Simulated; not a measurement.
## Is this La5Lu2F stable against decomposition?

The calculation used DFT PBE, scalar-relativistic, plane waves, PAW. All cells share a 420 eV cutoff and Γ-centred k meshes spaced about 0.3 Å⁻¹ or finer (0.25 for metals, 2π included). No spin polarisation.

Energies over the elements count from the elements' standard structures at the same level (F₂ as a molecule), with no fitted energy shifts.

Temperature and zero-point effects are left out.

The competitors are the elements and 3 reference phases of this chemical system (from databases or known types: LaF2, LaF3, LuF3), relaxed at the same level; other known phases may be missing.

The candidate was reached from: a cell proposed by chemical analogy.

```xyz
8
Lattice="3.6841 0.0000 0.0000 -1.8421 3.1906 0.0000 0.0000 0.0000 20.9180" Properties=species:S:1:pos:R:3 pbc="T T T"
La    0.0000    0.0000    4.7370
La    1.8421    1.0635   19.2216
La    0.0000    2.1270    1.6964
La    0.0000    0.0000   16.1810
La    0.0000    0.0000   10.4590
Lu    1.8421    1.0635    7.5981
Lu    0.0000    2.1270   13.3199
F     0.0000    0.0000    0.0000
```

Q: Into what would it decompose?

A: Its formation energy is -0.560 eV/atom. The lowest competing mixture at this composition is this:

```
phase      space group             source  share of atoms  ΔE_f (eV/atom)
   La                -            element          0.5833           0.000
   Lu                -            element          0.2500           0.000
 LaF3  P-3c1 (No. 165)  Materials Project          0.1667          -4.139
```

The mixture lies at -0.690 eV/atom, and the candidate lies 130 meV/atom above it (129 meV/atom from unrounded values). It is metastable at best. Phonons aren't part of this comparison.
